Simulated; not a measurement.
SiGe:
```
SiGe
1.0
    1.43738     0.82987     4.71684
   -1.43738     0.82987     4.71684
    0.00000    -1.65975     4.71684
Ge Si
1 1
Cartesian
  0.00000   0.00000   0.00000
  0.00000   0.00000   7.07526
```

Relaxed with r²SCAN. Special points in fractions of this cell's reciprocal vectors: Γ (0.000, 0.000, 0.000); T (0.500, 0.500, 0.500); H2 (0.813, 0.187, 0.500); H0 (0.500, -0.187, 0.187); L (0.500, 0.000, 0.000); S0 (0.344, -0.344, 0.000); S2 (0.656, 0.000, 0.344); F (0.500, 0.000, 0.500).

List the band energies nearest the Fermi level at these points for plane-wave PAW r²SCAN.

In eV from the Fermi level; about four levels below and three above (degenerate sets whole), none deeper than 8.9 eV; … stands for higher levels left out; points with the same levels are listed once.

```tsv
k	below	above
Γ	-8.17 -6.65	7.93 7.93 10.22
T	–	1.13 1.23 8.49 8.49
H2	-4.64 -4.61 -0.90 -0.53	3.69 3.72 …
L	-8.37 -7.86 -3.34 -3.26	1.16 1.21 4.56
S0	-5.66 -4.82 -3.35 -2.76	0.59 2.23 4.54
F	-8.21 -6.62 -5.22 -5.10	2.82 2.93 5.68
```

Space group R-3m. The start of the workflow was typed in or built on a structure type; neither database checked (COD, Materials Project) lists it. Whether it is the stable phase at ambient conditions was not checked. The cell was relaxed with r²SCAN under the symmetry of its start; its stability against distortions is not shown here. Its formation energy is positive at this level, so the cell may be metastable or incomplete. Spin–orbit coupling is left out wherever it is not named.

Potentials: the later of the program's two PAW sets.
